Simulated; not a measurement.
In DFT-PBE with PAW potentials, BPO$_{4}$ in the tetragonal phase (I-4; B on 2d, P on 2a, O on 8g) relaxes to a = 4.436 Å, c = 6.708 Å. B has 4 nearest neighbours from 1.47 Å (tetrahedral); P has 4 nearest neighbours from 1.55 Å (tetrahedral); O has 2 nearest neighbours from 1.47 Å (bent). Its formation energy from the elements is -2.27 eV/atom, with no fitted shifts.

It is gapped at this level: 7.26 eV (indirect). The valence maximum lies at M and the conduction minimum at Γ.

The workflow started from a Materials Project entry (that database holds measured and hypothetical structures alike); the Crystallography Open Database files this formula in space group No. 82, but the cells were not matched. Whether it is the stable phase at ambient conditions was not checked. The PBE relaxation kept the symmetry of its start; its stability against distortions is not shown here. The references are the lowest solids computed at this level, not always the standard phases (solids in place of the gases).

Potentials: the later of the program's two PAW sets.
